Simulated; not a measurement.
Gradients around a point defect in Ir2Pb2O7 with Ge replacing Pb

Defect: Ge replacing Pb, neutral cell, 22 atoms; a cell of Ir2Pb2O7 (space group Fd-3m) built from a computed structure from the Materials Project (it need not be an observed phase), with all atoms left at the host's positions.

Space group R-3m:H (No. 166); a = 7.2812, c = 17.8352 Å, γ = 120.00°.

| site | Wyckoff | site symmetry | x | y | z |
| --- | --- | --- | --- | --- | --- |
| Ir1 | 3b | -3m | 0.3333 | 0.6667 | 0.1667 |
| Ir2 | 9e | .2/m | 0.1667 | 0.8333 | 0.3333 |
| Ge | 3a | -3m | 0.6667 | 0.3333 | 0.3333 |
| Pb | 9d | .2/m | 0.8333 | 0.1667 | 0.1667 |
| O9 | 18h | .m | 0.4702 | 0.5298 | 0.3601 |
| O10 | 18h | .m | 0.1964 | 0.8036 | 0.2232 |
| O21 | 6c | 3m | 0.6667 | 0.3333 | 0.2083 |

One atom of each set is listed; the run and its k-mesh use a cell of 22 atoms with edges of 7.28, 7.28, 7.28 Å.

Computed with an electronic-structure code: DFT, PBE, plane waves and PAW, scalar-relativistic, 420 eV cutoff, Γ-centred 3×3×3 k-points, Fermi–Dirac smearing 0.01 eV.

Conventions: |V_zz| ≥ |V_yy| ≥ |V_xx|, η = (V_xx − V_yy)/V_zz, C_Q = eQV_zz/h.

Moments used: Q(73Ge) = -196.0 mb; Q(17O) = -25.58 mb; Q(193Ir) = 751.0 mb. A dash for C_Q marks nuclei without such a moment.

The last gradient column comes from a run on the pure host: its own cell of 22 atoms at the same lattice, PBE, 4×4×4 k-points, atoms as given. Small differences can come from the two k-meshes. The host run has forces up to 0.2 eV/Å, so its positions are off equilibrium and its gradients hang on them. Its pressure is 4 GPa.

Q: List the sites by distance from the defect with their parameters.

A: The run is not spin-polarised.

```json
{"site": "Ge", "atoms alike": "1", "distance (Å)": "0.00", "to the next image (Å)": "7.28", "V_zz (10²¹ V/m²)": "-4.12", "η": "0.00", "C_Q (MHz)": "19.5", "V_zz (η) in the pure host": "Pb -25.5 (0.00)"}
{"site": "O21", "atoms alike": "2", "distance (Å)": "2.23", "to the next image (Å)": "5.61", "V_zz (10²¹ V/m²)": "0.24", "η": "0.00", "C_Q (MHz)": "-0.147", "V_zz (η) in the pure host": "0.00"}
{"site": "O9", "atoms alike": "6", "distance (Å)": "2.52", "to the next image (Å)": "5.30", "V_zz (10²¹ V/m²)": "5.92", "η": "0.77", "C_Q (MHz)": "-3.66", "V_zz (η) in the pure host": "6.15 (0.77)"}
{"site": "Ir2", "atoms alike": "3", "distance (Å)": "3.64", "to the next image (Å)": "3.64", "V_zz (10²¹ V/m²)": "-6.61", "η": "0.04", "C_Q (MHz)": "-120", "V_zz (η) in the pure host": "-3.84 (0.00)"}
{"site": "Pb", "atoms alike": "3", "distance (Å)": "3.64", "to the next image (Å)": "3.64", "V_zz (10²¹ V/m²)": "-25.9", "η": "0.02", "C_Q (MHz)": "–", "V_zz (η) in the pure host": "-25.5 (0.00)"}
{"site": "O10", "atoms alike": "6", "distance (Å)": "4.15", "to the next image (Å)": "4.15", "V_zz (10²¹ V/m²)": "6.17", "η": "0.80", "C_Q (MHz)": "-3.82", "V_zz (η) in the pure host": "6.15 (0.77)"}
{"site": "Ir1", "atoms alike": "1", "distance (Å)": "5.15", "to the next image (Å)": "5.15", "V_zz (10²¹ V/m²)": "-3.22", "η": "0.00", "C_Q (MHz)": "-58.5", "V_zz (η) in the pure host": "-3.84 (0.00)"}
```

Against the pure host, among the host's own atoms, the gradient tensor moves most on Ir2 at 3.64 Å, by 5.01 along its most changed direction (V_zz from -3.84 to -6.61); on Ir1, the farthest listed (5.15 Å), it moves by 0.62.

The impurity has 8 O at 2.23–2.52 Å.

The defect repeats with the cell of 22 atoms, so it feels its images. Ir2, Pb, O10 and Ir1 lie about as near to a second image as to the first, so V_zz and η there (zeros too) aren't those beside a lone defect. The gap on the mesh is only 0.21 eV, so the electronic state itself may be unsound. Spin–orbit coupling is left out, which by the program's warning shifts gradients at and beside Ir and Pb by some per cent, and by up to a factor of two. With a gap of 0.2 eV on this mesh, small gradients can still move by 0.1 × 10²¹ V/m² or more as the k-mesh gets denser. The neighbours have not yet relaxed around the defect (largest force 1.6 eV/Å), and relaxing can change the values around it severalfold.

Hardware: 1 thread of Arm Neoverse V2 (aarch64; 8 cores open to the job, memory cap 2.5 GiB, no GPU), a shared host with a load of 0.8 a core. Wall time 30 s, CPU time 30 s, peak memory 0.77 GiB.
